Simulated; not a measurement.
Bi2H3NSe3 in space group P3m1 (No. 156; Pearson symbol hP9) at seven volumes, PBE+D3(BJ) (plane waves, PAW), shape and atoms relaxed at each. One row is withheld.

| V (Å³/atom) | P (GPa) | gap on the k-mesh (eV) |
|---|---|---|
| 18.523 | 2.94 | 0.53 |
| 19.134 | 1.68 | 0.55 |
| 19.744 | 0.71 | 0.59 |
| 20.355 | 0.00 | 0.64 |
| 20.965 | -0.50 | 0.69 |
| 21.576 | ? | ? |
| 22.187 | -1.04 | 0.81 |

Fit the shown pressures and predict the withheld one.

Third-order Birch–Murnaghan: P = (3/2)B₀(x^(7/2) − x^(5/2))[1 + (3/4)(B′ − 4)(x − 1)] with x = (V₀/V)^(2/3). Least squares on the six rows gives V₀ = 20.361 Å³/atom, B₀ = 19.67 GPa, B′ = 10.36. At V = 21.576, x = 0.9621 and P = -0.83 GPa. The run itself gave -0.84 GPa.

Do the same for the gap.

A parabola in y = ln(V/V₀) gives E_g = 0.64 + (1.6)y + (5)y² eV; at y = 0.0580 that is 0.75 eV. The run gave 0.75 eV.

The cell is a constructed one: Bi2Se3 with one layer a period, intercalated with one NH3 molecule a cell; neither database checked (COD, Materials Project) lists it. Whether it is the stable phase at ambient conditions was not checked. Symmetry was held in the PBE+D3(BJ) relaxation. At this level the phase is dynamically unstable (imaginary phonons). Scalar-relativistic: spin–orbit coupling is off unless named, which matters more the heavier the elements.

Potentials: the later of the program's two PAW sets.
